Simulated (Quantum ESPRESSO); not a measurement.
Electric field gradients in RbCaH$_{3}$ (changed cell)

```xyz
5
Lattice="4.4758 0.0000 0.0000 0.0000 4.4758 0.0000 0.0000 0.0000 4.6114" Properties=species:S:1:pos:R:3 pbc="T T T"
Rb     0.0000     0.0000     0.0000
Ca     2.2379     2.2379     2.3057
H      2.2379     0.0000     2.3057
H      0.0000     2.2379     2.3057
H      2.2379     2.2379     0.0000
```
The cell was made here from a computed Materials Project entry: strained by +2 % along the cube axis and by -1 % across it, atoms relaxed (PBE without dispersion, pw.x of a modified build of Quantum ESPRESSO, symmetry kept). The parent is RbCaH3 in Pm-3m; whether this form has been observed was not checked. Stability against distortions was not tested.

Convention: |Vzz| is the largest principal value, η_Q = (Vxx − Vyy)/Vzz, |C_Q| = |eQVzz/h|. Cores are frozen. Against all-electron runs on small test molecules, this scheme's |Vzz| missed by −3 to +1 % on H. Ca had no test against all-electron runs. Static lattice: thermal averaging is not included.

Quadrupole moments taken as inputs (sizes, barn, from the tables of PySCF and pymatgen): ⁸⁵Rb 0.276, ⁴³Ca 0.0408, ²H 0.00286.

Task: What do the calculations give at each independent site (field gradients by a PBE PAW density (pw.x of Quantum ESPRESSO, JTH datasets) with the all-electron reconstruction of Petrilli and co-workers, 30 Ha, k-mesh 5×5×5 through Γ)?

Result: 
| site | site symmetry | Vzz (10²¹ V/m²) | η_Q | ∣C_Q∣ (MHz) |
|---|---|---|---|---|
| Rb (atom 1) | 4/mmm | under 0.2 | – | under 1.3 (⁸⁵Rb) |
| Ca (atom 2) | 4/mmm | 1.00 | 0.00 | 0.98 (⁴³Ca) |
| H1 (atoms 3, 4) | mmm | 0.43 | 0.01 | 0.030 (²H) |
| H2 (atom 5) | 4/mmm | 0.35 | 0.00 | 0.024 (²H) |
